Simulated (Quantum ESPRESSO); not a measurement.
**Quadrupole interaction in Al$_{4}$C$_{3}$**

```
CELL_PARAMETERS angstrom
      1.66652     0.96216     8.30521
     -1.66652     0.96216     8.30521
      0.00000    -1.92433     8.30521
ATOMIC_POSITIONS crystal
  Al 0.86988 0.86988 0.86988
  Al 0.13012 0.13012 0.13012
  Al 0.70649 0.70649 0.70649
  Al 0.29351 0.29351 0.29351
  C  0.78328 0.78328 0.78328
  C  0.21672 0.21672 0.21672
  C  0.00000 0.00000 0.00000
```
The geometry is a computed Materials Project entry, not a measured one. It is Al4C3 in R-3m; whether this form has been observed was not checked. Stability against distortions was not tested.

Convention: |Vzz| is the largest principal value, η_Q = (Vxx − Vyy)/Vzz, |C_Q| = |eQVzz/h|. Cores are frozen. Against all-electron runs on small test molecules, this scheme's |Vzz| missed by −7 % on Al, +9 % on C.

Quadrupole moments taken as inputs (sizes, barn, from the tables of PySCF and pymatgen): ²⁷Al 0.1466.

### Question
What do the calculations give at each independent site (field gradients by a PBE PAW density (pw.x of a modified build of Quantum ESPRESSO, JTH datasets) with the all-electron reconstruction of Petrilli and co-workers, 20 Ha, k-mesh 8×8×8 through Γ)?

### Answer
```json
[
 {"site": "Al1 (atoms 1, 2)", "site symmetry": "3m", "Vzz (a.u.)": "0.441", "η_Q": "0.00", "∣C_Q∣ (MHz)": "15.2 (²⁷Al)"},
 {"site": "Al2 (atoms 3, 4)", "site symmetry": "3m", "Vzz (a.u.)": "-0.404", "η_Q": "0.00", "∣C_Q∣ (MHz)": "13.9 (²⁷Al)"},
 {"site": "C1 (atoms 5, 6)", "site symmetry": "3m", "Vzz (a.u.)": "0.106", "η_Q": "0.00", "∣C_Q∣ (MHz)": "–"},
 {"site": "C2 (atom 7)", "site symmetry": "-3m", "Vzz (a.u.)": "-0.066", "η_Q": "0.00", "∣C_Q∣ (MHz)": "–"}
]
```
